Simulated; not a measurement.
Here is the system:

Fe$_{2}$Si:
```
Fe2Si
1.0
    3.40296     0.00000     0.00000
    0.00000     3.40296     0.00000
    0.00000     0.00000     6.13666
Fe Si
4 2
Direct
  0.00000   0.00000   0.00000
  0.50000   0.50000   0.00000
  0.50000   0.00000   0.35141
  0.00000   0.50000   0.64859
  0.50000   0.00000   0.72485
  0.00000   0.50000   0.27515
```
The run is spin-polarised.

This is the PBE-relaxed structure.

Question: All from plane-wave PAW PBE, unless another level is named. Give the magnetic order.

Answer: ferromagnetic.

Space group P4/nmm. The cell is a constructed one: a structure type filled with these elements; neither database checked (COD, Materials Project) lists it. Its standing as an ambient phase is unchecked. The PBE relaxation kept the symmetry of its start; its stability against distortions is not shown here. Magnetic state: ferromagnetic, chosen from 5 collinear starts compared on coarse meshes (ties went to the first, and starts can fall back to one state), not a proven ground state.

Potentials: the later of the program's two PAW sets.
